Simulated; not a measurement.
A run. Input:

Input:
```yaml
crystal:
  lattice:
    - [2.9412299733, 0.0, 0.0]
    - [-1.4706149866, 2.5471798752, 0.0]
    - [0.0, 0.0, 41.0]
  periodic: [true, true, false]
  atoms:
    - { symbol: H, position: [0.0, 0.0, 0.4102019077] }
    - { symbol: O, position: [0.0, 0.0, 0.4340553793] }
    - { symbol: W, position: [0.6666666667, 0.3333333333, 0.4689151725] }
    - { symbol: C, position: [0.0, 0.0, 0.5] }
    - { symbol: W, position: [0.3333333333, 0.6666666667, 0.5310848275] }
    - { symbol: O, position: [0.0, 0.0, 0.5659446207] }
    - { symbol: H, position: [0.0, 0.0, 0.5897980923] }
kpoints:
  mp_grid: { grid: [24, 24, 1] }
hamiltonian:
  xc: r2scan
  dispersion: d4
  pseudopotentials: { kind: paw }
scf:
  occupations: { method: gaussian, width: 0.05 }
relax:
  f_tol: 0.002
  max_steps: 80
  cell: { stress_2d_tol: 0.01 }
output:
  eigenvalues: true
```

Output (shortened):

```
Pseudopotential: H, paw, valence charge 1
Pseudopotential: O, paw, valence charge 6
Pseudopotential: W, paw, valence charge 14
Pseudopotential: C, paw, valence charge 4
Functional definition: r2SCAN
Crystal: 7 atoms, lattice volume = 307.166 Å³
Basis set: ecut = 500 eV, 7925 PW (Γ), exchange–correlation on 96×96×1200 points (64 copies of the dense FFT grid, shifted against one another)
Bands: 30, of which v1, the nominal top of the filled ones, is band 23 counted from 1 (22 counted from 0)
Symmetry: 12 space group operations
Space group: P-3m1 (ITA 164), of the structure as read, at distance tolerance 6.7e-5 Å
k-points: 61 of 576
SCF 1 converged in 9 iterations: F = -22213.934958 eV  dr2 = 4.15e-8
relax step   1: F+E_penalty+E_count = -22213.93495774 eV  Δ(F+E_penalty+E_count) = +0.000e0 eV  max|allowed force component| = 2.534e-1 eV/Å  Δτ_max = 0.0000 Å  P = -0.154 N/m  Ω = 307.166 Å³  fix = [c, alpha, beta]  reactions: c  0.000 N/m  (9 SCF iters, dr2 …
Crystal: 7 atoms, lattice volume = 306.660 Å³
Basis set: ecut = 500 eV, 7901 PW (Γ), exchange–correlation on 96×96×1200 points (64 copies of the dense FFT grid, shifted against one another)
SCF 2 converged in 6 iterations: F = -22213.937245 eV  dr2 = 3.42e-7
relax step   2: F+E_penalty+E_count = -22213.93724550 eV  Δ(F+E_penalty+E_count) = -2.288e-3 eV  max|allowed force component| = 3.929e-2 eV/Å  Δτ_max = 0.0077 Å  P = +0.352 N/m  Ω = 306.660 Å³  energy of the carried Pulay correction = +8.488e-5 eV  fix = [c, …
Crystal: 7 atoms, lattice volume = 307.333 Å³
Basis set: ecut = 500 eV, 7949 PW (Γ), exchange–correlation on 96×96×1200 points (64 copies of the dense FFT grid, shifted against one another)
SCF 3 converged in 6 iterations: F = -22213.937299 eV  dr2 = 1.29e-8
relax step   3: F+E_penalty+E_count = -22213.93729871 eV  Δ(F+E_penalty+E_count) = -5.322e-5 eV  max|allowed force component| = 3.193e-2 eV/Å  Δτ_max = 0.0034 Å  P = -0.026 N/m  Ω = 307.333 Å³  energy of the carried Pulay correction = -2.802e-5 eV  fix = [c, …
Crystal: 7 atoms, lattice volume = 307.240 Å³
SCF 4 converged in 4 iterations: F = -22213.937342 eV  dr2 = 4.36e-8
relax step   4: F+E_penalty+E_count = -22213.93734216 eV  Δ(F+E_penalty+E_count) = -4.344e-5 eV  max|allowed force component| = 6.557e-3 eV/Å  Δτ_max = 0.0011 Å  P = -0.007 N/m  Ω = 307.240 Å³  energy of the carried Pulay correction = -1.248e-5 eV  fix = [c, …
Crystal: 7 atoms, lattice volume = 307.236 Å³
SCF 5 converged in 6 iterations: F = -22213.937344 eV  dr2 = 2.07e-10
relax step   5: F+E_penalty+E_count = -22213.93734392 eV  Δ(F+E_penalty+E_count) = -1.759e-6 eV  max|allowed force component| = 5.990e-5 eV/Å  Δτ_max = 0.0001 Å  P = +0.000 N/m  Ω = 307.236 Å³  energy of the carried Pulay correction = -1.175e-5 eV  fix = [c, …
Crystal: 7 atoms, lattice volume = 307.236 Å³
SCF 6 converged in 12 iterations: F = -22213.937359 eV  dr2 = 1.81e-14
relax step   6: F+E_penalty+E_count = -22213.93735905 eV  Δ(F+E_penalty+E_count) = -1.514e-5 eV  max|allowed force component| = 5.226e-5 eV/Å  Δτ_max = 0.0000 Å  P = +0.000 N/m  Ω = 307.236 Å³  fix = [c, alpha, beta]  reactions: c +0.000 N/m  stress off …
SCF converged after 12 iterations
Free energy (F): -22213.937359 eV
Harris-Foulkes:  -22213.937359 eV  (|F-HF|=1.24e-10)
Internal energy: -22213.933285 eV  (E = F + TS)
E sigma→0 (E₀):  -22213.935322 eV
Entropy (-TS):   -0.004074 eV (-0.582 meV/atom)
Fermi energy:    -2.525634 eV
--- Per-component energies (eV) ---
  E_band       = -1202.544216
  E_kinetic    = 1379.322059
  E_local      = -207669.699540  (includes V_loc(G=0)·N_el)
  E_nonlocal   = 128.307430
  E_hartree    = 103043.135261
  E_xc         = -710.087484
  E_vxc        = -822.179575  (∫ρ·V_xc dr)
  E_paw        = -17609.511785  (= ΣΔE_a)
  E_vpaw       = -350.166547  (= ΣTr[D̂ρ^β])
  E_aug_tail   = 0.001043  (compensation charges beyond the density's cutoff)
  E_vtau       = 45.600412  (kinetic-family band-sum trace: ∫τ·v_τ [+ j·A + Jᵃ·Aᵃ] dr)
  E_ewald      = 99226.368533
  E_disp       = -0.504250  (pairwise vdW)
  E_core_change = -1.264553  (= ΣΔE_core)
  E_smearing   = -0.004074  (= −TS)
  E_closure    = 0.000000  (closes the sum)
  Σ components = -22213.937359   (vs F -22213.937359, Δ=0.00e0)
--- Forces (eV/Å), atoms counted from 1 ---
  atom   1  H      0.00000000     0.00000000     0.00004794
  atom   2  O      0.00000000     0.00000000    -0.00000778
  atom   3  W      0.00000000     0.00000000     0.00005226
  atom   4  C      0.00000000     0.00000000     0.00000000
  atom   5  W      0.00000000     0.00000000    -0.00005226
  atom   6  O      0.00000000     0.00000000     0.00000778
  atom   7  H      0.00000000     0.00000000    -0.00004794
  max |Σ_I F_I| component: 1.88e-17 eV/Å
--- 2D stress c σ (N/m, compression-positive) ---
        0.000204       0.000000       0.000000
        0.000000       0.000204       0.000000
        0.000000       0.000000       0.000000
  P = ½ c Tr σ = 0.0002 N/m
--- Band table (eV; the first three rows and the last of 61) ---
  k-point 0: bands = ["-80.0233", "-79.9970", "-44.0967", "-43.6973", "-43.2695", "-43.2695", "-43.2371", "-43.2371", "-26.7886", "-26.7468", "-18.3453", "-14.8660", "-13.4621", "-10.2882", "-9.0244", "-9.0244", "-8.8888", "-8.8888", "-7.8874", "-7.8874", …
  k-point 1: bands = ["-80.0223", "-79.9961", "-44.0931", "-43.6967", "-43.2833", "-43.2735", "-43.2504", "-43.2393", "-26.7789", "-26.7386", "-18.3148", "-14.8366", "-13.4707", "-10.2803", "-9.0976", "-9.0049", "-8.9266", "-8.8884", "-7.9444", "-7.9159", …
  k-point 2: bands = ["-80.0193", "-79.9937", "-44.0825", "-43.6952", "-43.3235", "-43.2890", "-43.2848", "-43.2460", "-26.7505", "-26.7147", "-18.2254", "-14.7528", "-13.4953", "-10.2582", "-9.3029", "-9.0354", "-8.9546", "-8.8870", "-8.1025", "-7.9921", …
  k-point 60: bands = ["-79.9484", "-79.9484", "-43.8861", "-43.8533", "-43.8533", "-43.7620", "-43.6403", "-43.6403", "-26.2011", "-26.1963", "-16.3016", "-13.6585", "-13.6371", "-11.4818", "-11.4818", "-10.4653", "-10.4653", "-9.2107", "-9.2107", "-8.9081", …
  ° read free of the cell's end (the report's vacuum.weakly_bound_levels)
--- Relaxed structure (5 steps of the walk, 5 accepted, 1 SCFs on fresh bases) ---
  F+E_penalty+E_count = -22213.93735905 eV   max|allowed force component| = 5.226e-5 eV/Å   (the final SCF, on the basis selected at the relaxed cell)
  cell:  # Å, volume = 307.2356 Å³
    - [2.9415654221343064, -2.8870713811063073e-11, 3.282354159430083e-83]
    - [-1.4707827110421503, 2.5474703824766403, -6.5647083188601655e-83]
    - [4.575518465313172e-82, -7.925030453071619e-82, 41.0]
  atoms:
    - { symbol: H, position: [0.0, 0.0, 0.41008428639567135] }
    - { symbol: O, position: [0.0, 0.0, 0.4339206286647254] }
    - { symbol: W, position: [0.6666666666666667, 0.3333333333333333, 0.4690737225488552] }
    - { symbol: C, position: [0.0, 0.0, 0.49999999999999994] }
    - { symbol: W, position: [0.3333333333333333, 0.6666666666666667, 0.5309262774511446] }
    - { symbol: O, position: [0.0, 0.0, 0.5660793713352745] }
    - { symbol: H, position: [0.0, 0.0, 0.5899157136043286] }
```

Cost: about 15 core-minutes (a rough figure) on shared cores.

The layer was typed in or built on a layer type; whether it exists free-standing was not checked. The cell was relaxed with r²SCAN+D4 under the symmetry of its start; its stability against distortions is not shown here. No spin polarisation was allowed. No Hubbard U is applied. Spin–orbit coupling is left out wherever it is not named.

Potentials: the later of the program's two PAW sets.

The program is a plane-wave DFT code.
